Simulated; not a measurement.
Input and command of a calculation (plane waves; scalar-relativistic PAW potentials unless the input names others):

```yaml
crystal:
  lattice:
    - [4.4936915514, 0.0, 0.131092754]
    - [0.0, 2.8294347276, 0.0]
    - [-0.4227868738, 0.0, 4.4756787562]
  atoms:
    - { symbol: Ti, position: [0.7782238886, 0.5, 0.7217761114] }
    - { symbol: Ti, position: [0.2217761114, 0.5, 0.2782238886] }
    - { symbol: Fe, position: [0.2857644091, 0.0, 0.7857644091], spin: 0.55 }
    - { symbol: Fe, position: [0.7142355909, 0.0, 0.2142355909], spin: 0.55 }
    - { symbol: H, position: [0.0, 0.0, 0.5] }
    - { symbol: H, position: [0.5, 0.5, 0.0] }
basis:
  ecutwfc: 420
kpoints:
  mp_grid: { grid: [8, 10, 8] }
hamiltonian:
  xc: pbe
scf:
  occupations: { method: cold, width: 0.2 }
  n_extra_bands: 32
  convergence: { dr2_threshold: 1.0e-11 }
output:
  forces: true
  eigenvalues: true
  stress: true
magnetization:
  spin_polarized: true
relax:
  adjacent_minimum: "off"
  f_tol: 0.025
  max_steps: 70
  cell: { stress_tol: 0.12 }
```

```bash
dft run input.yaml --threads 2 --pin off --max-ram 5120MiB --backend cpu --events-out ev --progress --plain --runs-dir out
```

Abridged log:
```
Basis set: ecut = 420 eV, 1097 PW (Γ), exchange–correlation on 64×40×64 points (8 copies of the dense FFT grid, shifted against one another)
Bands: 61, of which v1, the nominal top of the filled ones, is band 29 counted from 1 (28 counted from 0)
Symmetry: 8 space group operations
k-points: 126 of 640
SCF iter   1: F=—  HF=-13994.193409 eV  |F-HF|=—  |Δ(HF+E_count)|=         —  Δρ=6.73e-2 (↑6.73e-2 ↓6.64e-2) dr2=7.28e0  dr2_m=2.92e-2  M=0.793 μB ∫|m|=1.242 μB  β_m=0.30  ethr=3.10e-3  ⟨swp⟩=4.7  Hψ=55413  notcnv=0  defer=2004
Mixer restart at iter 1: flushing history
spin=Collinear: Kerker preconditioning applied to the charge; magnetization (m = ρ↑ − ρ↓) channel mixes plain (no charge-response kernel on spin).
SCF iter   2: F=—  HF=-13991.725955 eV  |F-HF|=—  |Δ(HF+E_count)|=    2.47e0  Δρ=3.01e-2 (↑3.01e-2 ↓2.88e-2) dr2=2.04e0  dr2_m=2.48e-2  M=0.782 μB ∫|m|=1.286 μB  β_m=0.35  ethr=3.10e-3  ⟨swp⟩=2.1  Hψ=22848  notcnv=0  defer=5513
SCF iter   3: F=—  HF=-13992.259036 eV  |F-HF|=—  |Δ(HF+E_count)|=   5.33e-1  Δρ=2.01e-2 (↑2.01e-2 ↓1.88e-2) dr2=9.94e-1  dr2_m=1.44e-2  M=0.758 μB ∫|m|=1.310 μB  β_m=0.64  ethr=3.10e-3  ⟨swp⟩=2.0  Hψ=19506  notcnv=0  defer=5484
SCF iter   4: F=—  HF=-13993.228541 eV  |F-HF|=—  |Δ(HF+E_count)|=   9.70e-1  Δρ=1.28e-2 (↑1.28e-2 ↓1.21e-2) dr2=4.74e-1  dr2_m=1.59e-3  M=0.697 μB ∫|m|=1.361 μB  β_m=0.76  ethr=1.71e-3  ⟨swp⟩=2.6  Hψ=19926  notcnv=0  defer=5479
SCF iter   5: F=—  HF=-13993.259564 eV  |F-HF|=—  |Δ(HF+E_count)|=   3.10e-2  Δρ=2.77e-3 (↑2.46e-3 ↓2.77e-3) dr2=1.28e-2  dr2_m=1.07e-4  M=0.670 μB ∫|m|=1.395 μB  β_m=0.76  ethr=8.18e-4  ⟨swp⟩=2.0  Hψ=20006  notcnv=0  defer=5439
SCF iter   6: F=—  HF=-13993.268053 eV  |F-HF|=—  |Δ(HF+E_count)|=         —  Δρ=5.98e-3 (↑1.35e-3 ↓5.98e-3) dr2=2.15e-2  dr2_m=3.37e-3  M=0.713 μB ∫|m|=1.476 μB  β_m=0.76  ethr=2.21e-5  ⟨swp⟩=2.8  Hψ=22574  notcnv=0  defer=5439
Mixer restart at iter 6: flushing history
SCF iter   7: F=—  HF=-13993.274114 eV  |F-HF|=—  |Δ(HF+E_count)|=   6.06e-3  Δρ=5.01e-3 (↑5.01e-3 ↓1.00e-3) dr2=1.11e-2  dr2_m=3.31e-3  M=0.739 μB ∫|m|=1.537 μB  β_m=0.67  ethr=2.21e-5  ⟨swp⟩=2.0  Hψ=23911  notcnv=0  defer=5444
SCF iter   8: F=—  HF=-13993.271248 eV  |F-HF|=—  |Δ(HF+E_count)|=   2.87e-3  Δρ=3.60e-3 (↑4.48e-4 ↓3.60e-3) dr2=6.13e-3  dr2_m=1.89e-3  M=0.744 μB ∫|m|=1.557 μB  β_m=0.52  ethr=1.91e-5  ⟨swp⟩=2.0  Hψ=22679  notcnv=0  defer=5439
   ...
SCF iter  15: F=-13993.227988 eV  HF=-13993.227988 eV  |F-HF|=1.82e-12  |Δ(HF+E_count)|=  7.28e-12  S|Δr|=    0.00e0  Δρ=4.35e-8 (↑2.84e-8 ↓4.35e-8) dr2=3.11e-12  dr2_m=8.05e-14  M=0.959 μB ∫|m|=1.891 μB  β_m=0.91  ethr=1.00e-12  ⟨swp⟩=3.0  Hψ=46551  notcnv=0
SCF iter  16: F=-13993.227988 eV  HF=-13993.227988 eV  |F-HF|=1.82e-12  |Δ(HF+E_count)|=    0.00e0  S|Δr|=    0.00e0  Δρ=2.78e-8 (↑2.20e-8 ↓2.78e-8) dr2=1.49e-12  dr2_m=9.20e-15  M=0.959 μB ∫|m|=1.891 μB  ethr=1.00e-12  ⟨swp⟩=3.0  Hψ=42822  notcnv=0
the search or the solves at the SCF's close seem to have found levels that the self-consistency loop had missed (the run counts 1). By its estimate they hold under 1e-12 electrons; where the run keeps them, the occupations were computed again with them
SCF 3 converged in 16 iterations: F = -13993.227988 eV  dr2 = 1.49e-12
relax step   3: F+E_penalty+E_count = -13993.22798845 eV  Δ(F+E_penalty+E_count) = -4.685e-4 eV  max|allowed force component| = 3.948e-3 eV/Å  Δτ_max = 0.0070 Å  P = +0.016 GPa  Ω = 57.141 Å³  energy of the carried Pulay correction = -6.028e-5 eV  (16 SCF iters, accepted)
Initial wavefunctions: pseudopotential atomic-orbital guess (no wavefunctions were taken with the density)
SCF iter   1: F=—  HF=-13993.227873 eV  |F-HF|=—  |Δ(HF+E_count)|=         —  Δρ=1.85e-4 (↑1.85e-4 ↓1.75e-4) dr2=1.53e-6  dr2_m=1.55e-8  M=0.959 μB ∫|m|=1.891 μB  β_m=0.30  ethr=7.00e-9  ⟨swp⟩=4.3  Hψ=105854  notcnv=0  defer=3
spin=Collinear: Kerker preconditioning applied to the charge; magnetization (m = ρ↑ − ρ↓) channel mixes plain (no charge-response kernel on spin).
SCF iter   2: F=—  HF=-13993.227960 eV  |F-HF|=—  |Δ(HF+E_count)|=   8.71e-5  S|Δr|=    0.00e0  Δρ=1.31e-4 (↑1.31e-4 ↓1.23e-4) dr2=7.59e-7  dr2_m=7.57e-9  M=0.959 μB ∫|m|=1.891 μB  β_m=0.65  ethr=2.63e-9  ⟨swp⟩=1.0  Hψ=15692  notcnv=0  defer=1
SCF iter   3: F=—  HF=-13993.228046 eV  |F-HF|=—  |Δ(HF+E_count)|=   8.55e-5  S|Δr|=    0.00e0  Δρ=4.75e-6 (↑3.80e-6 ↓4.75e-6) dr2=4.59e-8  dr2_m=1.46e-10  M=0.959 μB ∫|m|=1.891 μB  β_m=0.40  ethr=1.31e-9  ⟨swp⟩=1.0  Hψ=14703  notcnv=0  defer=1
SCF iter   4: F=—  HF=-13993.228046 eV  |F-HF|=—  |Δ(HF+E_count)|=   2.34e-9  S|Δr|=    0.00e0  Δρ=1.14e-6 (↑9.23e-7 ↓1.14e-6) dr2=2.34e-9  dr2_m=9.24e-12  M=0.959 μB ∫|m|=1.891 μB  β_m=0.38  ethr=7.91e-11  ⟨swp⟩=1.0  Hψ=14612  notcnv=0  defer=1
SCF iter   5: F=—  HF=-13993.228046 eV  |F-HF|=—  |Δ(HF+E_count)|=  2.36e-11  S|Δr|=    0.00e0  Δρ=2.70e-7 (↑2.22e-7 ↓2.70e-7) dr2=7.89e-11  dr2_m=1.48e-12  M=0.959 μB ∫|m|=1.891 μB  β_m=0.62  ethr=4.03e-12  ⟨swp⟩=1.1  Hψ=14634  notcnv=0  defer=1
SCF iter   6: F=-13993.228044 eV  HF=-13993.228044 eV  |F-HF|=0.00e0  |Δ(HF+E_count)|=   1.71e-6  S|Δr|=    0.00e0  Δρ=9.60e-8 (↑7.58e-8 ↓9.60e-8) dr2=8.66e-12  dr2_m=3.24e-13  M=0.959 μB ∫|m|=1.891 μB  ethr=1.00e-12  ⟨swp⟩=8.5  Hψ=60683  notcnv=0
SCF 4 converged in 6 iterations: F = -13993.228044 eV  dr2 = 8.66e-12
SCF converged after 6 iterations
Stability not checked: this state was not tested for a lower state beside it, because cold or Methfessel-Paxton smearing, or corrected tetrahedra, fill the levels in a way that the test cannot read (fill_not_monotonic; see scf.lower_state_search)
Magnetization: 0.9589 μB (29.4795 up, 28.5205 down)
Absolute magnetization: 1.8908 μB (∫|ρ↑−ρ↓|, with the PAW one-centre terms)
Spin contamination: 0.1688 ħ² per cell (⟨S²⟩ above its minimum at these occupations)
Per-site moments (μB) at R_I (Å): [(-0.09674392, 0.75102824), (-0.09674392, 0.75102824), (0.60068119, 0.71885506), (0.60068119, 0.71885506), (0.00637806, 0.71885506), (-0.00731013, 0.75102824)]
Free energy (F): -13993.228044 eV
Harris-Foulkes:  -13993.228044 eV  (|F-HF|=0.00e0)
Internal energy: -13993.219244 eV  (E = F + TS)
E sigma→0 (E₀):  -13993.225110 eV
Entropy (-TS):   -0.008800 eV (-1.467 meV/atom)
Fermi energy:    16.180182 eV
--- Forces (eV/Å), atoms counted from 1 ---
  atom   1  Ti    -0.00395954     0.00000000     0.00349896
  atom   2  Ti     0.00395954     0.00000000    -0.00349896
  atom   3  Fe     0.00050089     0.00000000     0.00056682
  atom   4  Fe    -0.00050089     0.00000000    -0.00056682
  atom   5  H      0.00000000     0.00000000     0.00000000
  atom   6  H      0.00000000     0.00000000     0.00000000
--- Stress (GPa, compression-positive) ---
        0.080486       0.000000       0.005393
        0.000000      -0.113277       0.000000
        0.005393       0.000000       0.081823
  P = ⅓ Tr σ = 0.0163 GPa (0.163 kbar)
--- Relaxed structure (3 steps of the walk, 3 accepted, 1 SCFs on fresh bases) ---
  F+E_penalty+E_count = -13993.22804384 eV   max|allowed force component| = 3.960e-3 eV/Å   (the final SCF, on the basis selected at the relaxed cell)
  cell:  # Å, volume = 57.1414 Å³
    - [4.49053060, 0.0, 0.12930592]
    - [0.0, 2.83749988, 0.0]
    - [-0.42417121, 0.0, 4.47232198]
  atoms:
    - { symbol: Ti, position: [0.77759835, 0.5, 0.72240164] }
    - { symbol: Ti, position: [0.22240164, 0.5, 0.27759835] }
    - { symbol: Fe, position: [0.28378382, 0.0, 0.78378382] }
    - { symbol: Fe, position: [0.71621617, 0.0, 0.21621617] }
    - { symbol: H, position: [0.0, 0.0, 0.49999999] }
    - { symbol: H, position: [0.49999999, 0.5, 0.0] }
```

Apart from outputs, the input differs from a reference run on usual settings in scf.occupations.method: "gaussian" → "cold"; scf.occupations.width: 0.1 → 0.2; scf.n_extra_bands: not typed → 32; scf.convergence.dr2_threshold: not typed → 1e-11. The reference, at the same start, ended its own course with a relaxed volume of 9.51 Å³/atom, pressure 0.01 GPa, largest force 0.031 eV/Å, no gap on the mesh. This run converged in 66 SCF iterations over all its steps (reference: 35) with an energy at zero smearing 0.33 meV/atom below the reference's, a relaxed volume of 9.52 Å³/atom, pressure 0.02 GPa, largest force 0.005 eV/Å, no gap on the mesh. Its smearing width is looser than usual, and the result moved.

Time: 2.9 min on 2 threads of Arm Neoverse V1 (shared host), peak memory 0.89 GiB.